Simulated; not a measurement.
Input file for the program:

Input:
```yaml
crystal:
  lattice:
    - [2.9800001285, 0.0, 0.0]
    - [-1.4900000642, 2.5807558145, 0.0]
    - [0.0, 0.0, 5.62028]
  atoms:
    - { symbol: Cd, position: [0.3333333333, 0.6666666667, 0.75] }
    - { symbol: Cd, position: [0.6666666667, 0.3333333333, 0.25] }
kpoints:
  mp_grid: { grid: [13, 13, 6] }
basis: { xc_grid: 2 }
hamiltonian:
  xc: pbe
  dispersion: d3bj
  pseudopotentials: { kind: paw }
scf:
  occupations: { method: gaussian, width: 0.1 }
relax:
  f_tol: 0.02
  max_steps: 150
  cell: {}
output: { eigenvalues: true }
```

Output (shortened):

```
Pseudopotential: Cd, paw, valence charge 20
Functional definition: PBE
Crystal: 2 atoms, lattice volume = 43.224 Å³
Basis set: ecut = 420 eV, 835 PW (Γ), exchange–correlation on 40×40×80 points (8 copies of the dense FFT grid, shifted against one another)
Bands: 24, of which v1, the nominal top of the filled ones, is band 20 counted from 1 (19 counted from 0)
Symmetry: 24 space group operations
Space group: P63/mmc (ITA 194), of the structure as read, at distance tolerance 3.5e-5 Å
k-points: 84 of 1014
SCF iter   1: F=—  HF=-16509.783762 eV  |F-HF|=—  |Δ(HF+E_count)|=         —  Δρ=8.25e-4  dr2=3.15e-4  ethr=1.77e-3  ⟨swp⟩=5.5  Hψ=7705  notcnv=0
preconditioner: auto → Kerker (q_TF=auto, 2.693 Å⁻¹)
SCF iter   2: F=—  HF=-16509.784310 eV  |F-HF|=—  |Δ(HF+E_count)|=   5.48e-4  Δρ=5.54e-4  dr2=1.55e-4  ethr=7.86e-7  ⟨swp⟩=2.3  Hψ=3890  notcnv=0
SCF iter   3: F=—  HF=-16509.784321 eV  |F-HF|=—  |Δ(HF+E_count)|=   1.03e-5  Δρ=9.59e-5  dr2=5.65e-6  ethr=3.89e-7  ⟨swp⟩=2.7  Hψ=2748  notcnv=0
SCF iter   4: F=—  HF=-16509.784334 eV  |F-HF|=—  |Δ(HF+E_count)|=   1.35e-5  Δρ=5.24e-5  dr2=5.82e-7  ethr=1.41e-8  ⟨swp⟩=2.0  Hψ=3024  notcnv=0
iter 5 did not close the SCF: its close was put off for the readings that it lacked (scf_convergence_deferred on its scf_iter line)
SCF iter   5: F=-16509.784334 eV  HF=-16509.784334 eV  |F-HF|=4.36e-8  |Δ(HF+E_count)|=   7.62e-8  Δρ=1.37e-5  dr2=3.97e-8  ethr=1.45e-9  ⟨swp⟩=2.0  Hψ=3433  notcnv=0
SCF iter   6: F=-16509.784334 eV  HF=-16509.784334 eV  |F-HF|=6.58e-10  |Δ(HF+E_count)|=   5.50e-8  Δρ=2.49e-6  dr2=2.08e-9  ethr=9.93e-11  ⟨swp⟩=2.2  Hψ=6354  notcnv=0
SCF 1 converged in 6 iterations: F = -16509.784334 eV  dr2 = 2.08e-9
relax step   1: F+E_penalty+E_count = -16509.78433427 eV  Δ(F+E_penalty+E_count) = +0.000e0 eV  max|allowed force component| = 2.220e-16 eV/Å  Δτ_max = 0.0000 Å  P = -0.620 GPa  Ω = 43.224 Å³  (6 SCF iters, dr2 threshold 1.00e-7 eV, accepted)
Crystal: 2 atoms, lattice volume = 42.491 Å³
Basis set: ecut = 420 eV, 823 PW (Γ), exchange–correlation on 40×40×80 points (8 copies of the dense FFT grid, shifted against one another)
iter 1 solved again at ethr=6.96e-7 eV; its pass at ethr=3.10e-3 eV (dr2=2.78e-4 eV) is discarded
SCF iter   1: F=—  HF=-16509.788457 eV  |F-HF|=—  |Δ(HF+E_count)|=         —  Δρ=7.30e-4  dr2=2.60e-4  ethr=6.96e-7  ⟨swp⟩=2.0  Hψ=10890  notcnv=0
preconditioner: auto → Kerker (q_TF=auto, 2.701 Å⁻¹)
SCF iter   2: F=—  HF=-16509.788400 eV  |F-HF|=—  |Δ(HF+E_count)|=   5.71e-5  Δρ=3.45e-4  dr2=6.77e-5  ethr=6.50e-7  ⟨swp⟩=2.4  Hψ=2873  notcnv=0
SCF iter   3: F=—  HF=-16509.788404 eV  |F-HF|=—  |Δ(HF+E_count)|=   3.73e-6  Δρ=1.35e-4  dr2=9.29e-6  ethr=1.69e-7  ⟨swp⟩=2.3  Hψ=2833  notcnv=0
SCF iter   4: F=—  HF=-16509.788404 eV  |F-HF|=—  |Δ(HF+E_count)|=   1.27e-7  Δρ=3.41e-5  dr2=4.13e-7  ethr=2.32e-8  ⟨swp⟩=2.0  Hψ=2801  notcnv=0
SCF iter   5: F=-16509.788404 eV  HF=-16509.788404 eV  |F-HF|=3.03e-9  |Δ(HF+E_count)|=   5.73e-9  Δρ=7.35e-6  dr2=2.06e-8  ethr=5.00e-10  ⟨swp⟩=4.7  Hψ=7229  notcnv=0
SCF 2 converged in 5 iterations: F = -16509.788404 eV  dr2 = 2.06e-8
relax step   2: F+E_penalty+E_count = -16509.78840386 eV  Δ(F+E_penalty+E_count) = -4.070e-3 eV  max|allowed force component| = 2.128e-16 eV/Å  Δτ_max = 0.0000 Å  P = +0.122 GPa  Ω = 42.491 Å³  energy of the carried Pulay correction = +2.952e-4 eV  (5 SCF …
Crystal: 2 atoms, lattice volume = 42.447 Å³
iter 1 solved again at ethr=2.29e-7 eV; its pass at ethr=3.10e-3 eV (dr2=9.15e-5 eV) is discarded
SCF iter   1: F=—  HF=-16509.788644 eV  |F-HF|=—  |Δ(HF+E_count)|=         —  Δρ=3.73e-4  dr2=7.59e-5  ethr=2.29e-7  ⟨swp⟩=2.2  Hψ=11415  notcnv=0
preconditioner: auto → Kerker (q_TF=auto, 2.701 Å⁻¹)
SCF iter   2: F=—  HF=-16509.788651 eV  |F-HF|=—  |Δ(HF+E_count)|=   6.62e-6  Δρ=2.60e-4  dr2=3.93e-5  ethr=1.90e-7  ⟨swp⟩=1.0  Hψ=2016  notcnv=0
SCF iter   3: F=—  HF=-16509.788645 eV  |F-HF|=—  |Δ(HF+E_count)|=   5.38e-6  Δρ=5.74e-5  dr2=2.06e-6  ethr=9.84e-8  ⟨swp⟩=1.5  Hψ=2083  notcnv=0
SCF iter   4: F=-16509.788645 eV  HF=-16509.788645 eV  |F-HF|=2.97e-8  |Δ(HF+E_count)|=   2.93e-7  Δρ=1.30e-5  dr2=6.59e-8  ethr=5.00e-10  ⟨swp⟩=2.4  Hψ=7246  notcnv=0
SCF 3 converged in 4 iterations: F = -16509.788645 eV  dr2 = 6.59e-8
relax step   3: F+E_penalty+E_count = -16509.78864505 eV  Δ(F+E_penalty+E_count) = -2.412e-4 eV  max|allowed force component| = 1.665e-16 eV/Å  Δτ_max = 0.0000 Å  P = +0.012 GPa  Ω = 42.447 Å³  energy of the carried Pulay correction = +3.066e-4 eV  (4 SCF …
Crystal: 2 atoms, lattice volume = 42.514 Å³
iter 1 solved again at ethr=8.98e-8 eV; its pass at ethr=3.10e-3 eV (dr2=3.59e-5 eV) is discarded
SCF iter   1: F=—  HF=-16509.788894 eV  |F-HF|=—  |Δ(HF+E_count)|=         —  Δρ=1.55e-4  dr2=1.41e-5  ethr=8.98e-8  ⟨swp⟩=2.6  Hψ=9788  notcnv=0
preconditioner: auto → Kerker (q_TF=auto, 2.701 Å⁻¹)
SCF iter   2: F=—  HF=-16509.788907 eV  |F-HF|=—  |Δ(HF+E_count)|=   1.26e-5  Δρ=1.12e-4  dr2=7.61e-6  ethr=3.51e-8  ⟨swp⟩=1.0  Hψ=2016  notcnv=0
SCF iter   3: F=—  HF=-16509.788906 eV  |F-HF|=—  |Δ(HF+E_count)|=   1.05e-6  Δρ=2.99e-5  dr2=5.89e-7  ethr=1.90e-8  ⟨swp⟩=1.4  Hψ=2055  notcnv=0
SCF iter   4: F=-16509.788906 eV  HF=-16509.788906 eV  |F-HF|=1.46e-9  |Δ(HF+E_count)|=   1.36e-7  Δρ=6.47e-6  dr2=8.21e-9  ethr=5.00e-10  ⟨swp⟩=5.0  Hψ=7071  notcnv=0
SCF 4 converged in 4 iterations: F = -16509.788906 eV  dr2 = 8.21e-9
relax step   4: F+E_penalty+E_count = -16509.78890558 eV  Δ(F+E_penalty+E_count) = -2.605e-4 eV  max|allowed force component| = 1.758e-16 eV/Å  Δτ_max = 0.0000 Å  P = -0.013 GPa  Ω = 42.514 Å³  energy of the carried Pulay correction = +2.814e-4 eV  (4 SCF …
Crystal: 2 atoms, lattice volume = 42.514 Å³
iter 1 solved again at ethr=1.66e-9 eV; its pass at ethr=3.10e-3 eV (dr2=6.64e-7 eV) is discarded
SCF iter   1: F=—  HF=-16509.788603 eV  |F-HF|=—  |Δ(HF+E_count)|=         —  Δρ=5.68e-5  dr2=2.31e-7  ethr=1.66e-9  ⟨swp⟩=3.7  Hψ=13299  notcnv=0
preconditioner: auto → Kerker (q_TF=auto, 2.701 Å⁻¹)
SCF iter   2: F=—  HF=-16509.788617 eV  |F-HF|=—  |Δ(HF+E_count)|=   1.39e-5  Δρ=2.90e-5  dr2=6.37e-8  ethr=5.78e-10  ⟨swp⟩=2.2  Hψ=3249  notcnv=0
SCF iter   3: F=—  HF=-16509.788617 eV  |F-HF|=—  |Δ(HF+E_count)|=   7.23e-8  Δρ=6.12e-6  dr2=3.53e-9  ethr=1.59e-10  ⟨swp⟩=2.1  Hψ=2968  notcnv=0
SCF iter   4: F=—  HF=-16509.788617 eV  |F-HF|=—  |Δ(HF+E_count)|=   3.40e-9  Δρ=6.53e-7  dr2=1.32e-10  ethr=8.82e-12  ⟨swp⟩=2.0  Hψ=2952  notcnv=0
SCF iter   5: F=-16509.788617 eV  HF=-16509.788617 eV  |F-HF|=0.00e0  |Δ(HF+E_count)|=  8.37e-11  Δρ=1.45e-7  dr2=1.24e-11  ethr=1.00e-12  ⟨swp⟩=5.1  Hψ=8421  notcnv=0
SCF 5 converged in 5 iterations: F = -16509.788617 eV  dr2 = 1.24e-11
relax step   5: F+E_penalty+E_count = -16509.78861666 eV  Δ(F+E_penalty+E_count) = +2.889e-4 eV  max|allowed force component| = 8.327e-17 eV/Å  Δτ_max = 0.0000 Å  P = -0.012 GPa  Ω = 42.514 Å³  stress off target by 2.35e-2 GPa  SCF on the basis re-selected at …
basis re-selected at this cell: Δ(F+E_penalty+E_count) = +2.889e-4 eV, ΔP = +0.000 GPa vs the last step
the relaxation is at rest under the 24 symmetry operations that the run kept from its start: a minimum is not shown …
SCF converged after 5 iterations
Stability not checked: this state was not tested for a lower state beside it, because too few of the mixer's solves of this state at the end of the SCF gave a …
Free energy (F): -16509.788617 eV
Harris-Foulkes:  -16509.788617 eV  (|F-HF|=0.00e0)
Internal energy: -16509.786636 eV  (E = F + TS)
E sigma→0 (E₀):  -16509.787626 eV
Entropy (-TS):   -0.001980 eV (-0.990 meV/atom)
Fermi energy:    15.027920 eV
--- Per-component energies (eV) ---
  E_band       = -778.400856
  E_kinetic    = 1010.100845
  E_local      = -5814.606560  (includes V_loc(G=0)·N_el)
  E_nonlocal   = 63.962189
  E_hartree    = 2741.562394
  E_xc         = -354.828531
  E_vxc        = -445.147512  (∫ρ·V_xc dr)
  E_paw        = -8163.706217  (= ΣΔE_a)
  E_vpaw       = -1075.834625  (= ΣTr[D̂ρ^β])
  E_aug_tail   = 0.000029  (compensation charges beyond the density's cutoff)
  E_ewald      = -5991.369546
  E_disp       = -0.901239  (pairwise vdW)
  E_smearing   = -0.001980  (= −TS)
  E_closure    = 0.000000  (closes the sum)
  Σ components = -16509.788617   (vs F -16509.788617, Δ=0.00e0)
  [band-id]    e_kinetic+e_local+e_nonlocal+2·e_hartree+e_vxc+e_vpaw+e_augmentation_tail = -778.400846   (vs E_band -778.400856, Δ=1.00e-5)
--- Forces (eV/Å), atoms counted from 1 ---
  atom   1  Cd     0.00000000     0.00000000     0.00000000
  atom   2  Cd     0.00000000     0.00000000     0.00000000
  max |Σ_I F_I| component: 5.55e-17 eV/Å
--- Stress (GPa, compression-positive) ---
       -0.023462       0.000000       0.000000
        0.000000      -0.023462       0.000000
        0.000000       0.000000       0.010338
  P = ⅓ Tr σ = -0.0122 GPa (-0.122 kbar)
--- Band table (eV; the first three rows and the last of 84) ---
  k-point 0: bands = ["-88.1377", "-88.1363", "-49.1997", "-49.1765", "-49.1610", "-49.1610", "-49.1584", "-49.1584", "5.0810", "5.3921", "5.7207", "5.7207", "5.7800", "5.7800", "6.0123", "6.2150", "6.2150", "6.5065", "6.5065", "11.9673", "12.2344", …
  k-point 1: bands = ["-88.1376", "-88.1363", "-49.1981", "-49.1781", "-49.1608", "-49.1608", "-49.1585", "-49.1585", "5.1014", "5.3708", "5.7179", "5.7179", "5.7709", "5.7709", "6.1871", "6.2415", "6.2415", "6.4923", "6.4923", "10.2810", "14.2005", …
  k-point 2: bands = ["-88.1373", "-88.1366", "-49.1939", "-49.1823", "-49.1604", "-49.1604", "-49.1590", "-49.1590", "5.1576", "5.3131", "5.7170", "5.7170", "5.7493", "5.7493", "6.3070", "6.3070", "6.4501", "6.4501", "6.7096", "8.7690", "16.5457", "21.8071", …
  k-point 83: bands = ["-88.1326", "-88.1326", "-49.1999", "-49.1999", "-49.1924", "-49.1924", "-49.1800", "-49.1800", "5.4907", "5.4907", "5.7015", "5.7015", "5.8884", "5.8884", "6.0946", "6.0946", "6.5118", "6.5118", "15.0740", "15.0740", "16.9140", …
--- Relaxed structure (4 steps of the walk, 4 accepted, 1 SCFs on fresh bases) ---
  F+E_penalty+E_count = -16509.78861666 eV   max|allowed force component| = 8.327e-17 eV/Å   (the final SCF, on the basis selected at the relaxed cell)
  cell:  # Å, volume = 42.5145 Å³
    - [2.986210960741166, -2.8927834563691893e-11, 0.0]
    - [-1.4931054803455313, 2.586134553075849, 8.791094642721196e-19]
    - [0.0, 1.9144939292637697e-18, 5.505101001073505]
  atoms:
    - { symbol: Cd, position: [0.3333333333333333, 0.6666666666666666, 0.75] }
    - { symbol: Cd, position: [0.6666666666666667, 0.33333333333333326, 0.25] }
```

Cost: around 22 core-seconds (rough) on shared cores.

Space group P6_3/mmc (hcp (Mg type)). The cell was relaxed with PBE+D3(BJ) under the symmetry of its start. The pairwise dispersion correction was not fitted to metals. Spin–orbit coupling is left out wherever it is not named.

Potentials: the later of the program's two PAW sets.

The program is a plane-wave DFT code.
